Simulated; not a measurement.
Geometry optimisation: input, command and trajectory.

```yaml
crystal:
  lattice:
    - [4.1331893255, 0.0, 0.0]
    - [0.0, 4.2386278287, 0.0]
    - [0.0, 0.0, 15.473582529]
  atoms:
    - { symbol: Ba, position: [0.0, 0.0, 0.3733889058] }
    - { symbol: Ba, position: [0.5, 0.5, 0.1266110942] }
    - { symbol: Ba, position: [0.5, 0.5, 0.8733889058] }
    - { symbol: Ba, position: [0.0, 0.0, 0.6266110942] }
    - { symbol: Hg, position: [0.0, 0.0, 0.0] }
    - { symbol: Hg, position: [0.5, 0.5, 0.5] }
basis:
  ecutwfc: 500
kpoints:
  mp_grid: { grid: [8, 8, 4] }
hamiltonian:
  xc: r2scan
scf:
  occupations: { method: gaussian, width: 0.1 }
output:
  forces: true
  stress: true
  eigenvalues: true
relax:
  adjacent_minimum: "off"
  f_tol: 0.008
  max_steps: 40
  cell: { stress_tol: 0.015, fix: [a, angles] }
```

```bash
dft run input.yaml --threads 1 --pin off --max-ram 2560MiB --backend cpu --events-out ev --progress --plain --runs-dir out
```

Theory: DFT r2SCAN, scalar-relativistic, plane waves, PAW.

Of 6 frames 5 are shown, positions in Å and forces in eV/Å; the SCF threshold varies from step to step. Steps run on the plane waves of an earlier cell, with a Pulay correction in the pressure. The basis is chosen afresh for the last frame, the zero of the energies, and at times for earlier ones too; energy and pressure can step there, also at an unchanged geometry. Where two frames share a geometry here, they differ by under 2 meV/atom and 0.3 GPa.

```xyz
6
Lattice="4.1332 0.0000 0.0000 0.0000 4.2386 0.0000 0.0000 0.0000 15.4736" Properties=species:S:1:pos:R:3:forces:R:3 pbc="T T T" step=1 free_energy_over_end_meV_per_atom=0.08 pressure_GPa=0.19
Ba    0.0000    0.0000    5.7777    0.0000    0.0000   -0.0216
Ba    2.0666    2.1193    1.9591    0.0000    0.0000    0.0216
Ba    2.0666    2.1193   13.5145    0.0000    0.0000   -0.0216
Ba    0.0000    0.0000    9.6959    0.0000    0.0000    0.0216
Hg    0.0000    0.0000    0.0000    0.0000    0.0000    0.0000
Hg    2.0666    2.1193    7.7368    0.0000    0.0000    0.0000
6
Lattice="4.1332 0.0000 0.0000 0.0000 4.2314 0.0000 0.0000 0.0000 15.4471" Properties=species:S:1:pos:R:3:forces:R:3 pbc="T T T" step=2 free_energy_over_end_meV_per_atom=0.03 pressure_GPa=0.21
Ba    0.0000    0.0000    5.7567    0.0000    0.0000    0.0108
Ba    2.0666    2.1157    1.9668    0.0000    0.0000   -0.0108
Ba    2.0666    2.1157   13.4802    0.0000    0.0000    0.0108
Ba    0.0000    0.0000    9.6904    0.0000    0.0000   -0.0108
Hg    0.0000    0.0000    0.0000    0.0000    0.0000    0.0000
Hg    2.0666    2.1157    7.7235    0.0000    0.0000    0.0000
6
Lattice="4.1332 0.0000 0.0000 0.0000 4.2321 0.0000 0.0000 0.0000 15.4701" Properties=species:S:1:pos:R:3:forces:R:3 pbc="T T T" step=3 free_energy_over_end_meV_per_atom=0.01 pressure_GPa=0.19
Ba    0.0000    0.0000    5.7698    0.0000    0.0000   -0.0005
Ba    2.0666    2.1160    1.9653    0.0000    0.0000    0.0005
Ba    2.0666    2.1160   13.5048    0.0000    0.0000   -0.0005
Ba    0.0000    0.0000    9.7004    0.0000    0.0000    0.0005
Hg    0.0000    0.0000    0.0000    0.0000    0.0000    0.0000
Hg    2.0666    2.1160    7.7351    0.0000    0.0000    0.0000
6
Lattice="4.1332 0.0000 0.0000 0.0000 4.2302 0.0000 0.0000 0.0000 15.4865" Properties=species:S:1:pos:R:3:forces:R:3 pbc="T T T" step=4 free_energy_over_end_meV_per_atom=0.00 pressure_GPa=0.19
Ba    0.0000    0.0000    5.7770    0.0000    0.0000   -0.0020
Ba    2.0666    2.1151    1.9662    0.0000    0.0000    0.0020
Ba    2.0666    2.1151   13.5202    0.0000    0.0000   -0.0020
Ba    0.0000    0.0000    9.7095    0.0000    0.0000    0.0020
Hg    0.0000    0.0000    0.0000    0.0000    0.0000    0.0000
Hg    2.0666    2.1151    7.7432    0.0000    0.0000    0.0000
6
Lattice="4.1332 0.0000 0.0000 0.0000 4.2263 0.0000 0.0000 0.0000 15.4996" Properties=species:S:1:pos:R:3:forces:R:3 pbc="T T T" step=6 free_energy_over_end_meV_per_atom=0.00 pressure_GPa=0.19
Ba    0.0000    0.0000    5.7818    0.0000    0.0000   -0.0002
Ba    2.0666    2.1132    1.9680    0.0000    0.0000    0.0002
Ba    2.0666    2.1132   13.5316    0.0000    0.0000   -0.0002
Ba    0.0000    0.0000    9.7178    0.0000    0.0000    0.0002
Hg    0.0000    0.0000    0.0000    0.0000    0.0000    0.0000
Hg    2.0666    2.1132    7.7498    0.0000    0.0000    0.0000
```

Time: 11 min on 1 thread of Intel(R) Xeon(R) Processor @ 2.70GHz (shared host), peak memory 1.5 GiB.

Spin–orbit coupling is left out, which can shift energies with elements as heavy as these.